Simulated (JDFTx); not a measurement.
An input for JDFTx (a modified build) (Mo2N(101), linear PCM (GLSSA13), water, 2 M NaF; bohr, hartree) and the course of its log:

```
lattice \
  8.0418618042 -4.0209309021 0.0000000000 \
  0.0000000000 8.5202990928 0.0000000000 \
  0.0000000000 0.0000000000 42.7078104165
coords-type Lattice
ion Mo 0.9611694367 0.9223388734 -0.1355916302 0
ion Mo 0.2479868123 0.4959736246 -0.0994981860 0
ion Mo 0.5674666900 0.1349333800 -0.0644194170 0
ion Mo 0.8731446800 0.7462893600 -0.0229163390 0
ion Mo 0.1585509980 0.3171019960 0.0229163390 0
ion Mo 0.4642289880 0.9284579760 0.0644194170 0
ion Mo 0.7837088657 0.5674177314 0.0994981860 0
ion Mo 0.0705262413 0.1410524826 0.1355916302 0
ion N 0.4406223942 0.8812447885 -0.1448533119 0
ion N 0.3630088440 0.7260176880 -0.0207515390 0
ion N 0.6686868340 0.3373736680 0.0207515390 0
ion N 0.5910732838 0.1821465675 0.1448533119 0
ion-species pseudo/mo_pbe_v1.upf
ion-species pseudo/n_pbe_v1.2.upf
elec-cutoff 20 100
elec-ex-corr gga-PBE
coulomb-interaction Slab 001
coulomb-truncation-embed 0 0 0
kpoint-folding 6 6 1
elec-smearing Fermi 0.01
elec-n-bands 85
target-mu -0.128255
electronic-scf nIterations 100 energyDiffThreshold 1e-07
fluid LinearPCM
pcm-variant GLSSA13
fluid-solvent H2O
fluid-cation Na+ 2
fluid-anion F- 2
fluid-minimize nIterations 400 knormThreshold 1e-12
wavefunction read f0.wfns
elec-initial-eigenvals f0.eigenvals
elec-initial-fillings read f0.fillings
fluid-initial-state f0.fluidState
dump-name f0_u2.$VAR
dump End State Ecomponents EigStats BandEigs Forces ElecDensity IonicPositions Fillings Kpoints Dtot FluidDebug BoundCharge FluidDensity
```

```
[one cycle in 5 is shown, and the last three; fluid-solver lines are left out]
	FillingsUpdate:  mu: -0.128255000  nElectrons: 130.757827
SCF: Cycle:  0   G: -570.301400446833100   dG: +2.567e-01   |Residual|: 5.389e-02   |deigs|: 4.129e-07
	FillingsUpdate:  mu: -0.128255000  nElectrons: 131.802176
SCF: Cycle:  5   G: -570.553980722361075   dG: -1.368e-03   |Residual|: 7.474e-03   |deigs|: 1.243e-04
	FillingsUpdate:  mu: -0.128255000  nElectrons: 131.896647
SCF: Cycle: 10   G: -570.557988596817040   dG: -4.611e-04   |Residual|: 2.061e-03   |deigs|: 1.212e-04
	FillingsUpdate:  mu: -0.128255000  nElectrons: 131.886960
SCF: Cycle: 15   G: -570.558253663675941   dG: +4.447e-05   |Residual|: 1.113e-03   |deigs|: 1.327e-04
	FillingsUpdate:  mu: -0.128255000  nElectrons: 131.872126
SCF: Cycle: 20   G: -570.558294341774513   dG: -2.794e-06   |Residual|: 8.819e-04   |deigs|: 3.479e-05
	FillingsUpdate:  mu: -0.128255000  nElectrons: 131.865141
SCF: Cycle: 25   G: -570.558279996477381   dG: -6.614e-05   |Residual|: 1.129e-03   |deigs|: 6.830e-05
	FillingsUpdate:  mu: -0.128255000  nElectrons: 131.863929
SCF: Cycle: 30   G: -570.558199682030704   dG: +2.664e-06   |Residual|: 1.490e-03   |deigs|: 1.205e-05
	FillingsUpdate:  mu: -0.128255000  nElectrons: 131.836551
SCF: Cycle: 35   G: -570.558146975833893   dG: +5.225e-05   |Residual|: 1.920e-03   |deigs|: 1.232e-04
	FillingsUpdate:  mu: -0.128255000  nElectrons: 131.876753
SCF: Cycle: 40   G: -570.558299680219875   dG: -7.672e-05   |Residual|: 8.358e-04   |deigs|: 4.867e-05
	FillingsUpdate:  mu: -0.128255000  nElectrons: 131.856948
SCF: Cycle: 45   G: -570.558309213764346   dG: -5.592e-05   |Residual|: 1.047e-03   |deigs|: 3.422e-05
	FillingsUpdate:  mu: -0.128255000  nElectrons: 131.872721
SCF: Cycle: 50   G: -570.558315633475672   dG: +3.421e-06   |Residual|: 7.460e-04   |deigs|: 3.329e-05
	FillingsUpdate:  mu: -0.128255000  nElectrons: 131.873662
SCF: Cycle: 55   G: -570.558297863025473   dG: -5.510e-05   |Residual|: 8.229e-04   |deigs|: 5.656e-05
	FillingsUpdate:  mu: -0.128255000  nElectrons: 131.853506
SCF: Cycle: 60   G: -570.558256827368950   dG: -5.929e-08   |Residual|: 1.325e-03   |deigs|: 1.080e-06
	FillingsUpdate:  mu: -0.128255000  nElectrons: 131.866791
SCF: Cycle: 65   G: -570.558130833807809   dG: +1.482e-05   |Residual|: 1.761e-03   |deigs|: 5.222e-06
	FillingsUpdate:  mu: -0.128255000  nElectrons: 131.859733
SCF: Cycle: 70   G: -570.558267170073350   dG: -1.723e-05   |Residual|: 1.210e-03   |deigs|: 2.271e-05
	FillingsUpdate:  mu: -0.128255000  nElectrons: 131.851826
SCF: Cycle: 75   G: -570.557864542343964   dG: +3.775e-04   |Residual|: 2.631e-03   |deigs|: 1.556e-04
	FillingsUpdate:  mu: -0.128255000  nElectrons: 131.868130
SCF: Cycle: 80   G: -570.558300010350990   dG: -3.288e-05   |Residual|: 9.073e-04   |deigs|: 5.424e-05
	FillingsUpdate:  mu: -0.128255000  nElectrons: 131.870407
SCF: Cycle: 85   G: -570.558308423031804   dG: -1.042e-06   |Residual|: 8.447e-04   |deigs|: 8.539e-06
	FillingsUpdate:  mu: -0.128255000  nElectrons: 131.851829
SCF: Cycle: 90   G: -570.558263915591965   dG: +5.033e-05   |Residual|: 1.338e-03   |deigs|: 7.743e-05
	FillingsUpdate:  mu: -0.128255000  nElectrons: 131.887494
SCF: Cycle: 95   G: -570.558340586995200   dG: -9.267e-05   |Residual|: 2.926e-04   |deigs|: 8.353e-05
	FillingsUpdate:  mu: -0.128255000  nElectrons: 131.886484
SCF: Cycle: 97   G: -570.558336341149129   dG: +2.425e-06   |Residual|: 3.615e-04   |deigs|: 6.381e-06
	FillingsUpdate:  mu: -0.128255000  nElectrons: 131.885074
SCF: Cycle: 98   G: -570.558333154363027   dG: +3.187e-06   |Residual|: 4.162e-04   |deigs|: 6.428e-06
	FillingsUpdate:  mu: -0.128255000  nElectrons: 131.887826
SCF: Cycle: 99   G: -570.558334509319707   dG: -1.355e-06   |Residual|: 3.768e-04   |deigs|: 1.333e-05
SCF: None of the convergence criteria satisfied after 100 iterations.
IonicMinimize: Iter:   0  G: -570.558334509319707  |grad|_K:  0.000e+00
IonicMinimize: Converged (|grad|_K<1.000000e-04).
```

This run gave no converged result. The electronic loop ended without meeting its threshold, so the last energy, electron count and forces aren't results.
